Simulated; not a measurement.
CsV2O5:
```yaml
crystal:
  lattice:
    - [3.73610, 0.00000, 0.00000]
    - [0.00000, 10.91819, 0.00000]
    - [0.00000, 0.00000, 6.54517]
  atoms:
    - { symbol: V, position: [0.00000, 0.15591, 0.90427] }
    - { symbol: V, position: [0.00000, 0.84409, 0.90427] }
    - { symbol: V, position: [0.50000, 0.34409, 0.09573] }
    - { symbol: V, position: [0.50000, 0.65591, 0.09573] }
    - { symbol: O, position: [0.00000, 0.00000, 0.99663] }
    - { symbol: O, position: [0.50000, 0.50000, 0.00337] }
    - { symbol: O, position: [0.00000, 0.15729, 0.65689] }
    - { symbol: O, position: [0.00000, 0.84271, 0.65689] }
    - { symbol: O, position: [0.50000, 0.34271, 0.34311] }
    - { symbol: O, position: [0.50000, 0.65729, 0.34311] }
    - { symbol: O, position: [0.50000, 0.18036, 0.98280] }
    - { symbol: O, position: [0.50000, 0.81964, 0.98280] }
    - { symbol: O, position: [0.00000, 0.31964, 0.01720] }
    - { symbol: O, position: [0.00000, 0.68036, 0.01720] }
    - { symbol: Cs, position: [0.00000, 0.50000, 0.60462] }
    - { symbol: Cs, position: [0.50000, 0.00000, 0.39538] }
```
The run is spin-polarised; directions of the spins, atom by atom: ↑ ↑ ↑ ↑ 0 0 0 0 0 0 0 0 0 0 0 0.

Relaxed with PBE+D3(BJ). Special points in fractions of this cell's reciprocal vectors: Γ (0.000, 0.000, 0.000); X (0.500, 0.000, 0.000); S (0.500, 0.500, 0.000); Y (0.000, 0.500, 0.000); Z (0.000, 0.000, 0.500); U (0.500, 0.000, 0.500); R (0.500, 0.500, 0.500); T (0.000, 0.500, 0.500).

Q: List the band energies nearest the valence-band maximum at these points for the unnamed program at the PBE+D3(BJ) level (PAW).

A: In eV from the valence-band maximum; about four levels below and three above (degenerate sets whole), none deeper than 8.9 eV; points with the same levels are listed once.

| k | below | above |
|---|---|---|
| Γ ↑ | -3.05 -2.81 -0.59 -0.57 | 0.65 0.84 1.35 |
| X ↑ | -2.67 -2.67 -0.01 -0.01 | 0.45 0.45 1.11 1.11 |
| S ↑ | -2.60 -2.60 0.00 0.00 | 0.41 0.41 1.07 1.07 |
| Y ↑ | -2.97 -2.97 -0.58 -0.58 | 0.75 0.75 1.43 1.43 |
| Z ↑ | -3.06 -2.93 -0.59 -0.56 | 0.66 0.88 1.26 |
| U ↑ | -2.71 -2.71 -0.03 -0.03 | 0.46 0.46 1.21 1.21 |
| R ↑ | -2.67 -2.67 -0.01 -0.01 | 0.44 0.44 1.18 1.18 |
| T ↑ | -3.06 -3.06 -0.58 -0.58 | 0.77 0.77 1.41 1.41 |
| Γ ↓ | -3.18 -3.15 -3.00 -2.82 | 0.46 0.60 1.60 |
| X ↓ | -3.00 -3.00 -2.71 -2.71 | 0.94 0.94 1.15 1.15 |
| S ↓ | -2.92 -2.92 -2.65 -2.65 | 0.99 0.99 1.06 1.06 |
| Y ↓ | -3.13 -3.13 -2.97 -2.97 | 0.54 0.54 1.61 1.61 |
| Z ↓ | -3.23 -3.18 -3.01 -2.92 | 0.47 0.61 1.53 |
| U ↓ | -3.18 -3.18 -2.76 -2.76 | 0.95 0.95 1.15 1.15 |
| R ↓ | -3.17 -3.17 -2.71 -2.71 | 0.97 0.97 1.13 1.13 |
| T ↓ | -3.15 -3.15 -3.06 -3.06 | 0.54 0.54 1.63 1.63 |

Space group Pmmn. A made-up cell: V2O5 intercalated with Cs, two Cs atoms a cell; neither database checked (COD, Materials Project) lists it. COD files the formula under space group No. 14. Its standing as an ambient phase is unchecked. The cell was relaxed with PBE+D3(BJ) under the symmetry of its start; whether a distortion lowers the energy is not shown. Magnetic state: ferromagnetic, chosen from 3 collinear starts compared on coarse meshes, not a proven ground state: of the two antiferromagnetic starts one fell back to the ferromagnetic state and the other lost its moments, so no antiferromagnetic state was compared. No Hubbard U is applied. Point labels follow the cell of the run. Spin–orbit coupling is left out wherever it is not named.

Potentials: the later of the program's two PAW sets.
